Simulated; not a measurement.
The slice is one period of a {100} plane through atoms; its size isn't given.

Calculation: PBEsol (plane waves to 420 eV, PAW, scalar-relativistic). Inside the PAW spheres the values are not all-electron values, and peaks at nuclei hang on which shells count as valence.

```
|====******++==--::..          ..::--==++******==|
|++********++==--::..          ..::--==++********|
|********++==----::..............::----==++******|
|******++====--::::::::::::::::::::::--====++****|
|++++++====----::::::----------::::::----====++++|
|======------::::----==========----::::------====|
|--------::::::--====++++++++++====--::::::------|
|::::::::::::--==++++**######**++++==--::::::::::|
|........::::--==++**##%%%%%%##**++==--::::......|
|      ..::--==++**##%%%%@@%%%%##**++==--::..    |
|      ..::--==++##%%%%@@@@@@%%%%##++==--::..    |
|      ..::--==++##%%@@@@@@@@@@%%##++==--::..    |
|      ..::--==++##%%%%@@@@@@%%%%##++==--::..    |
|      ..::--==++**##%%%%@@%%%%##**++==--::..    |
|........::::--==++**##%%%%%%##**++==--::::......|
|::::::::::::--==++++**######**++++==--::::::::::|
|--------::::::--====++++++++++====--::::::------|
|======------::::----==========----::::------====|
|++++++====----::::::----------::::::----====++++|
|******++====--::::::::::::::::::::::--====++****|
|********++==----::..............::----==++******|
|++********++==--::..          ..::--==++********|
|====******++==--::..          ..::--==++******==|
|..==++****++==--::..          ..::--==++****++==|
```
Scale: ten equal steps from -1.65 (start of ' ') to 0.96 (end of '@'), in the order ' .:-=+*#%@'. Values: log₁₀ of the valence density in e/Å³. The map has 24 points along u (two characters each, u = 0 at the left) and 24 along v (v = 0 in the bottom row). The scale is logarithmic, as a density can span decades between atoms and voids.

```
|xxxxxx77999988774411000000000011447788999977xxxx|
|xxxx669999998866331100000000001133668899999966xx|
|777799999999774411000000000000001144779999999977|
|999999999977552211001111221111001122557799999999|
|999999997755221111112233333322111111225577999999|
|998888775522111122223333443333222211112255778888|
|777766442211112233334444444444333322111122446677|
|554433111111223344444444444444444433221111113344|
|111111000011223344443322222233444433221100001111|
|0000000011223344443311xxxxxx11334444332211000000|
|00000000113333444422xxxxxxxxxx224444333311000000|
|00000000223344444422xxxxxxxxxx224444443322000000|
|00000000113333444422xxxxxxxxxx224444333311000000|
|0000000011223344443311xxxxxx11334444332211000000|
|111111000011223344443322222233444433221100001111|
|554433111111223344444444444444444433221111113344|
|777766442211112233334444444444333322111122446677|
|998888775522111122223333443333222211112255778888|
|999999997755221111112233333322111111225577999999|
|999999999977552211001111221111001122557799999999|
|777799999999774411000000000000001144779999999977|
|xxxx669999998866331100000000001133668899999966xx|
|xxxxxx77999988774411000000000011447788999977xxxx|
|xxxxxx77999999774411000000000011447799999977xxxx|
```
Scale: ten equal steps from 0.02 (start of '0') to 0.88 (end of '9'), in the order '0123456789'. Values: electron localisation function (ELF). The map has 24 points along u (two characters each, u = 0 at the left) and 24 along v (v = 0 in the bottom row). Points within 0.5 Å of a nucleus are blanked (x), as the pseudised field means little there.

Which relaxed crystal do these maps come from?
A. NbN (rock salt)
B. TlBr (rock salt)
C. VN (rock salt)
D. AgCl (rock salt)

B, TlBr (rock salt). Atoms on the slice: Tl at (0.50, 0.50); Br at (0.00, 0.00)

All were relaxed with their symmetry unable to fall. NbN is run without spin polarisation. Spin-orbit coupling is left out. This is a high-temperature form of NbN. This structure of TlBr comes from the Materials Project and wasn't matched to a measured cell, so whether it has been observed is unchecked; the measured ambient cells at hand have space group No. 221. VN is run without spin polarisation.
